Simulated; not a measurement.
BaZrO₃:
```yaml
crystal:
  lattice:
    - [-2.97274, 2.97274, 4.20599]
    - [2.97274, -2.97274, 4.20599]
    - [2.97274, 2.97274, -4.20599]
  atoms:
    - { symbol: Ba, position: [0.75000, 0.25000, 0.50000] }
    - { symbol: Ba, position: [0.25000, 0.75000, 0.50000] }
    - { symbol: Zr, position: [0.00000, 0.00000, 0.00000] }
    - { symbol: Zr, position: [0.50000, 0.50000, 0.00000] }
    - { symbol: O, position: [0.75000, 0.75000, 0.00000] }
    - { symbol: O, position: [0.25000, 0.25000, 0.00000] }
    - { symbol: O, position: [0.24285, 0.74285, 0.98571] }
    - { symbol: O, position: [0.75715, 0.25715, 0.01429] }
    - { symbol: O, position: [0.74285, 0.75715, 0.50000] }
    - { symbol: O, position: [0.25715, 0.24285, 0.50000] }
```

This is the r²SCAN-relaxed structure. Tensor components refer to the Cartesian frame of this cell.

### Question
All from the unnamed program at the r²SCAN level (PAW), unless another level is named. Give the electron effective mass with spin–orbit coupling, band 2 of 2 at the edge.

### Answer
0.44 along x, 0.83 along z (mₑ).

### Question
What about the formation energy from the elements (no fitted shifts)?

### Answer
-3.57 eV/atom.

### Question
Predict the electron effective mass with spin–orbit coupling, band 1 of 2 at the edge.

### Answer
0.65 along x, 0.37 along z (mₑ).

### Question
Next, the valence-band maximum?

### Answer
at Γ of this ten-atom cell, onto which the R point of the cubic perovskite folds. It therefore doesn't imply a maximum at Γ in the cubic five-atom cell.

Space group I4/mcm (nearly cubic perovskite). The cell lies within 0.15 Å of space group Pm-3m (cubic perovskite), so the lower symmetry may be a remainder of the relaxation. The cell was relaxed with r²SCAN under the symmetry of its start. The run is not spin-polarised. The references are the lowest solids computed at this level, not always the standard phases (solids in place of the gases). Spin–orbit coupling is left out wherever it is not named.

Potentials: the later of the program's two PAW sets.

Edges and masses are those of Kohn–Sham bands, whose gap is no quasiparticle gap.
